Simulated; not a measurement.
Ba$_{2}$CdB$_{2}$O$_{6}$:
Space group C2/m (No. 12); a = 9.696 Å, b = 5.375 Å, c = 6.565 Å, α = 90.00°, β = 118.64°, γ = 90.00°

```json
[
 {"atom": "Ba", "site": "4i", "symmetry": "m", "x": "0.2106", "y": "0.0000", "z": "0.6872"},
 {"atom": "Cd", "site": "2a", "symmetry": "2/m", "x": "0.0000", "y": "0.0000", "z": "0.0000"},
 {"atom": "B", "site": "4i", "symmetry": "m", "x": "0.4397", "y": "0.0000", "z": "0.2409"},
 {"atom": "O", "site": "8j", "symmetry": "1", "x": "0.0214", "y": "0.2779", "z": "0.2740"},
 {"atom": "O", "site": "4i", "symmetry": "m", "x": "0.2816", "y": "0.0000", "z": "0.1729"}
]
```
(The calculation used a cell of 11 atoms; values per cell refer to that cell.)

This is the r²SCAN-relaxed structure.

All from the unnamed program at the r²SCAN level (PAW), unless another level is named. Give the Bader charges.

Ba +1.62, Cd +1.37, B +2.39, O -1.58 to -1.55 e.

The first step of the workflow began from a Materials Project structure, measured or hypothetical; the Crystallography Open Database copy checked does not list it. Its standing as an ambient phase is unchecked. The r²SCAN relaxation kept the symmetry of its start; its stability against distortions is not shown here. Scalar-relativistic: spin–orbit coupling is off unless named, which matters more the heavier the elements.

Potentials: the later of the program's two PAW sets.
